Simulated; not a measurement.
FeP$_{4}$:
Space group C222₁ (No. 20); a = 4.937 Å, b = 10.050 Å, c = 5.437 Å, α = β = γ = 90.00°

```json
[
 {"atom": "Fe", "site": "4b", "symmetry": ".2.", "x": "0.0000", "y": "0.1752", "z": "0.2500"},
 {"atom": "P", "site": "8c", "symmetry": "1", "x": "0.3193", "y": "0.3160", "z": "0.1298"},
 {"atom": "P", "site": "8c", "symmetry": "1", "x": "0.2867", "y": "0.0194", "z": "0.1994"}
]
```
(The calculation used a cell of 10 atoms; values per cell refer to that cell.)

Relaxed at zero pressure with LDA (plane waves, PAW).

The volume is lowered by 9 % and shape and atoms relax at that volume. What pressure results, and how do the axes share the change?

19.2 GPa; a -2.4 %, b -3.6 %, c -3.3 %; the energy rises by 67 meV/atom.

The gap sampled on the k-mesh is 0.82 eV before. And after?

0.81 eV.

Give the new structure.


Space group C222₁ (No. 20); a = 4.8162 Å, b = 9.6921 Å, c = 5.2579 Å, α = β = γ = 90.00°

```json
[
 {"atom": "Fe", "site": "4b", "symmetry": ".2.", "x": "0.0000", "y": "0.1766", "z": "0.2500"},
 {"atom": "P", "site": "8c", "symmetry": "1", "x": "0.3186", "y": "0.3159", "z": "0.1277"},
 {"atom": "P", "site": "8c", "symmetry": "1", "x": "0.2869", "y": "0.0195", "z": "0.2010"}
]
```

The phase is kept; no other phase was compared at this pressure.

Space group C222_1. The workflow started from a Materials Project entry (that database holds measured and hypothetical structures alike); the Crystallography Open Database files this formula in space group No. 20, but the cells were not matched. Its standing as an ambient phase is unchecked. The LDA relaxation kept the symmetry of its start; phonons on a q-mesh show no instability. No spin polarisation was allowed.

Potentials: the later of the program's two PAW sets.
